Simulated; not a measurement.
Problem. RbO2 (MoSi2 or CaC2 type, I4/mmm) is relaxed with PBE (plane waves, PAW). What lattice parameters of the conventional cell result?

Solution. a = 4.194 Å, c = 7.046 Å.

Problem. Give the free coordinates with the occupied sites.

Solution. In one choice of origin and axes:

| atom | site | symmetry | x | y | z |
|---|---|---|---|---|---|
| Rb | 2a | 4/mmm | 0.0000 | 0.0000 | 0.0000 |
| O | 4e | 4mm | 0.0000 | 0.0000 | 0.4046 |

Problem. Is it a metal or does it have a gap at this level?

Solution. No gap at this level.

The first step of the workflow began from a Materials Project structure, measured or hypothetical; the Crystallography Open Database files this formula in space group No. 139, but the cells were not matched. Its standing as an ambient phase is unchecked. The PBE relaxation kept the symmetry of its start; whether a distortion lowers the energy is not shown. Spin order of the final state: ferromagnetic, chosen from 5 collinear starts compared on coarse meshes (ties went to the first, and starts can fall back to one state), not a proven ground state. No Hubbard U is applied. Scalar-relativistic: spin–orbit coupling is off unless named, which matters more the heavier the elements.

Potentials: the later of the program's two PAW sets.
